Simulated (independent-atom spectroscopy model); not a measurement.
## X-ray reflectivity of Ag / Ga₂O₃ / GaAs

Model calculation of the specular X-ray reflectivity by Parratt recursion with Névot-Croce roughness and Henke factors; no beam divergence or background; θ is the grazing angle of incidence, not 2θ. Photon energy 6930.3 eV; layers from the top.

```csv
layer,density (g/cm³),thickness (nm),roughness of its top (nm)
Ag,10.02,4.77,0.94
Ga₂O₃,5.6,38.3,0.23
GaAs,5.32,substrate,0.46
```

```
θ (°)  log₁₀ R
 0.08    -0.02
 0.11    -0.03
 0.14    -0.03
 0.17    -0.04
  0.2    -0.05
 0.23    -0.06
 0.26    -0.07
 0.29    -0.08
 0.32    -0.10
 0.35    -0.13
 0.38    -0.22
 0.41    -0.38
 0.44    -0.53
 0.47    -0.59
  0.5    -0.71
 0.53    -0.81
 0.56    -0.86
 0.59    -0.99
 0.62    -1.09
 0.65    -1.16
 0.68    -1.28
 0.71    -1.41
 0.74    -1.48
 0.77    -1.58
  0.8    -1.74
 0.83    -1.87
 0.86    -1.95
 0.89    -2.10
 0.92    -2.30
 0.95    -2.43
 0.98    -2.55
 1.01    -2.78
 1.04    -3.06
 1.07    -3.23
  1.1    -3.42
 1.13    -3.89
 1.16    -4.71
 1.19    -5.01
 1.22    -6.33
 1.25    -4.51
 1.28    -4.05
 1.31    -3.99
 1.34    -3.96
 1.37    -3.76
  1.4    -3.63
 1.43    -3.66
 1.46    -3.70
 1.49    -3.63
 1.52    -3.59
 1.55    -3.64
 1.58    -3.72
 1.61    -3.71
 1.64    -3.69
 1.67    -3.76
  1.7    -3.87
 1.73    -3.90
 1.76    -3.90
 1.79    -3.97
 1.82    -4.11
 1.85    -4.18
```

The reflectivity stays below one half from 0.41° on. Away from its ends the grid shows 3 minima deeper than 0.02 in log₁₀ R, and log₁₀ R is -4.2 at 1.85°. Above the critical angle this step would barely resolve the fastest fringes.
